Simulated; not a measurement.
Mg₃SnO (anti-perovskite), relaxed with PBE (plane waves, PAW): a = 4.391 Å, b = 4.391 Å, c = 4.391 Å, α = 90.00°, β = 90.00°, γ = 90.00°.

| Property | Result |
|---|---|
| ΔH_f (eV/atom) | -1.02 |
| B₀ by P(V) fit (GPa) | 70.4 |

**Question.** The same phase is relaxed and computed with r²SCAN in the same code. What are the cell and these values now?

**Answer.** a = b = c = 4.3452 Å, α = β = γ = 90.00°.

- ΔH_f (eV/atom) = -1.13
- B₀ by P(V) fit (GPa) = 78.4

Typed or built starts, not in the databases checked: Mg3SnO, anti-perovskite. All cells were relaxed under the symmetry of their starts (and spin orders); stability against distortions was not tested throughout. Scalar-relativistic: spin–orbit coupling is off unless named, which matters more the heavier the elements.

Potentials: the later of the program's two PAW sets.

The program is a plane-wave DFT code.

Formation energies count from the lowest solids of the elements computed at the same level, not from gases.
